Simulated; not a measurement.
# Property card for AlMo₂C

AlMo$_{2}$C:
```yaml
crystal:
  lattice:
    - [2.99650, 0.00000, 0.00000]
    - [-1.49825, 2.59505, 0.00000]
    - [0.00000, 0.00000, 13.39945]
  atoms:
    - { symbol: Al, position: [0.66667, 0.33333, 0.25000] }
    - { symbol: Al, position: [0.33333, 0.66667, 0.75000] }
    - { symbol: Mo, position: [0.66667, 0.33333, 0.91097] }
    - { symbol: Mo, position: [0.33333, 0.66667, 0.08903] }
    - { symbol: Mo, position: [0.33333, 0.66667, 0.41097] }
    - { symbol: Mo, position: [0.66667, 0.33333, 0.58903] }
    - { symbol: C, position: [0.00000, 0.00000, 0.00000] }
    - { symbol: C, position: [0.00000, 0.00000, 0.50000] }
```

Space group P6_3/mmc (No. 194); conventional cell a = b = 2.9965 Å, c = 13.3995 Å, α = β = 90.00°, γ = 120.00°.

Method: PBEsol in a plane-wave PAW code. Structure relaxed to zero pressure with the same functional. Other levels are named where they apply.

### Cell and energy

| Quantity | Value |
|---|---|
| Volume per atom | 13.02 Å³ |
| Density | 7.36 g/cm³ |
| Formation energy from the elements (no fitted shifts) | -20 kJ/mol of atoms |

### Electronic structure

| Quantity | Result |
|---|---|
| Electronic character | metallic (no gap) |
| Density of states at the Fermi level | 0.44 states/eV per atom (mean over ±0.08 eV) |
| Gap with spin–orbit coupling | none (metallic) |

### Mechanics

| Item | Value |
|---|---|
| Bulk modulus (Birch–Murnaghan fit) | 207 GPa |
| Pressure derivative B′ | 4.8 |
| Elastic constants (relaxed ions, GPa) | C11 = 352, C12 = 99.1, C13 = 153, C33 = 360, C44 = 144 |
| Mechanical stability | stable (all eigenvalues of C positive) |
| Hill bulk and shear moduli | 207 and 125 GPa |
| Young's modulus | 313 GPa |
| Poisson's ratio | 0.25 |
| Debye temperature from the elastic constants | 579 K |

### Phonons

| Item | Value |
|---|---|
| Highest zone-centre frequency | 671 cm^-1 |
| Zone-centre stability | no imaginary mode at Γ |

The start of the workflow was typed in or built on a structure type; neither database checked (COD, Materials Project) lists it. Its standing as an ambient phase is unchecked. Symmetry was held in the PBEsol relaxation. No spin polarisation was allowed. As this level gives no gap, shear constants depend on the k-mesh and smearing (Fermi–Dirac, 0.1 eV here). As this level gives no gap, phonon frequencies hold no LO–TO term and depend on the k-mesh and smearing (Fermi–Dirac, 0.1 eV here). On the denser mesh and wider smearing of the elastic run this cell carries a stress of 0.5 GPa. The references are the lowest solids computed at this level, not always the standard phases. Spin–orbit coupling is left out wherever it is not named.

Potentials: the earlier of the program's two PAW sets. The files were generated under PBE; for other functionals the program regenerates the frozen cores, and for LDA and PBEsol the local potential too.
